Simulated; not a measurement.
Problem. Each is relaxed and computed with r²SCAN (plane waves, PAW). Which is the only one with a gap?
(A) ErSb, rock salt
(B) Rb2NaSbF6, Fm-3m (Rb on 8c, Na on 4b, Sb on 4a, F on 24e)
(C) TbSb, rock salt
(D) GaSb, P6_422 (Ga on 3c, Sb on 3d)

Solution. B, Rb2NaSbF6, Fm-3m (Rb on 8c, Na on 4b, Sb on 4a, F on 24e). Rb2NaSbF6: gap 4.57 eV (indirect); GaSb: metal; TbSb: metal; ErSb: metal. The 4f shell is in the valence, and the state reached may lie above the lowest one. Spin orders computed, not proven ground states: TbSb, rock salt ferromagnetic; ErSb, rock salt ferromagnetic. Typed or built starts, not in the databases checked: GaSb, P6_422 (Ga on 3c, Sb on 3d). Not the usual ambient phase: GaSb, P6_422 (Ga on 3c, Sb on 3d). Standing as an ambient phase not checked: Rb2NaSbF6, Fm-3m (Rb on 8c, Na on 4b, Sb on 4a, F on 24e); TbSb, rock salt; ErSb, rock salt. All cells were relaxed under the symmetry of their starts (and spin orders); stability against distortions was not tested throughout. No Hubbard U is applied. Scalar-relativistic: spin–orbit coupling is off unless named, which matters more the heavier the elements.

Potentials: the later of the program's two PAW sets.
